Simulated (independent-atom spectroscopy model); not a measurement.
# BaSm₂Se₄: ion backscattering

Material: BaSm₂Se₄, density 5.87 g/cm³ (from a DFT-relaxed cell). Simulated ion backscattering from a thin film (Rutherford cross sections with L'Ecuyer screening, mean atomic weights, no energy loss or resonances); ideal resolution, and atoms about as light as the ion give no peak.

Conditions: 2 MeV ⁷Li ions, scattering angle 120°.

| energy (keV) | assignment | relative intensity | kinematic factor | cross section (b/sr) |
| --- | --- | --- | --- | --- |
| 1531 | Se | 60.4 | 0.7654 | 5.89 |
| 1716 | Ba | 40.9 | 0.8578 | 15.9 |
| 1739 | Sm | 100.0 | 0.8693 | 19.5 |

Question: How do the shares of the listed intensity compare with the atomic fractions?

Answer: Sm: 49.7 % of the intensity, 28.6 % of the atoms; Se: 30.0 % of the intensity, 57.1 % of the atoms; Ba: 20.3 % of the intensity, 14.3 % of the atoms. The Rutherford cross section grows roughly as Z².
